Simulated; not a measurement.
**Varying the input for GaGe**

All trials start from this input:

```yaml
crystal:
  lattice:
    - [0.0, 2.897844, 2.897844]
    - [2.897844, 0.0, 2.897844]
    - [2.897844, 2.897844, 0.0]
  atoms:
    - { symbol: Ga, position: [0.75, 0.75, 0.75] }
    - { symbol: Ge, position: [0.0, 0.0, 0.0] }
basis:
  ecutwfc: 420
kpoints:
  mp_grid: { grid: [4, 4, 4] }
hamiltonian:
  xc: pbe
scf:
  occupations: { method: gaussian, width: 0.1 }
output:
  forces: true
  stress: true
  eigenvalues: true
```

Command:

```bash
dft run input.yaml --threads 1 --pin off --max-ram 1331MiB --backend cpu --events-out ev --progress --plain --runs-dir out
```

The run converges in 7 SCF iterations on 8 irreducible k-points: pressure -0.39 GPa, no gap.

Settings here are deliberately varied, not converged. Each trial's input is given as a difference from the reference's; energies are extrapolated to zero smearing where there is one, and pressure is positive in compression. Charged cells sit in a uniform background, and their pressures hang on that convention.

Trial 1:

```diff
 basis:
+  ecutrho_ratio: 10
 kpoints:
-  mp_grid: { grid: [4, 4, 4] }
+  mp_grid: { grid: [1, 1, 1] }
 hamiltonian:
+  hubbard: { sites: [{ species: Ga, l: d, u_eff: 8.0 }] }
 scf:
-  occupations: { method: gaussian, width: 0.1 }
+  occupations: { method: tetrahedron }
+  max_iter: 60
 output:
+  dos: { projected: true }
```

The run converges in 8 SCF iterations on 1 irreducible k-point: pressure 38.12 GPa, no gap. It warns that the tetrahedra were set aside for another filling of the bands. Under a U the state reached may not be the lowest.

Trial 2:

```diff
+total_charge: -2
 kpoints:
-  mp_grid: { grid: [4, 4, 4] }
+  mp_grid: { kspacing: 0.77 }
 hamiltonian:
+  hubbard: { sites: [{ species: Ga, l: d, u_eff: 6.4 }] }
 scf:
-  occupations: { method: gaussian, width: 0.1 }
+  occupations: { method: tetrahedron }
+  mixing: { algorithm: anderson }
+  initial_density: { chi_scale: 0, normalization: atom }
+  max_iter: 83
+magnetization:
+  spin_polarized: true
```

The run converges in 17 SCF iterations on 4 irreducible k-points: pressure -3.63 GPa (with the neutralising background of the charged cell), no gap, cell moment 1.00 μB. It warns that the printed bands weren't solved further after the SCF; that the count of filled bands differs between k-points; that no starting moments were given; that the state wasn't tested for a lower one; that forces and stress under tetrahedra may miss the energy's slope.

Trial 3 (volume scaled):

```diff
 crystal:
   lattice:
-    - [0.0, 2.897844, 2.897844]
-    - [2.897844, 0.0, 2.897844]
-    - [2.897844, 2.897844, 0.0]
+    - [0.0, 3.249486272, 3.249486272]
+    - [3.249486272, 0.0, 3.249486272]
+    - [3.249486272, 3.249486272, 0.0]
-basis:
-  ecutwfc: 420
+basis: {}
 kpoints:
-  mp_grid: { grid: [4, 4, 4] }
+  mp_grid: { grid: [2, 2, 2] }
 hamiltonian:
-  xc: pbe
+  xc: pbesol
 scf:
+  eigensolver: { mixed_precision: false }
+  max_iter: 78
+magnetization:
+  spin_polarized: true
```

The run converges in 23 SCF iterations on 3 irreducible k-points: pressure -4.26 GPa, no gap, cell moment 0.50 μB. It warns that no starting moments were given.

Trial 4:

```diff
 basis:
-  ecutwfc: 420
+  ecutwfc: "28 Ry"
 scf:
+  n_extra_bands: 1
 output:
-  forces: true
+  forces: false
+magnetization:
+  noncollinear: true
+  spin_orbit: true
```

The run converges in 7 SCF iterations on 8 irreducible k-points: pressure -0.39 GPa, no gap. It warns that the cutoff lies under the recommended one, 420 eV for these potentials.

Wall times with 2 atoms in the input: PBE single point, 2.3 s; PBE+U single point (2 runs), 3.6 to 6.2 s each; PBEsol single point, 5 s; PBE single point with spin-orbit coupling, 6.3 s. They ran on one thread (processor not recorded). Each time covers all that its run computed. The program was a development build.
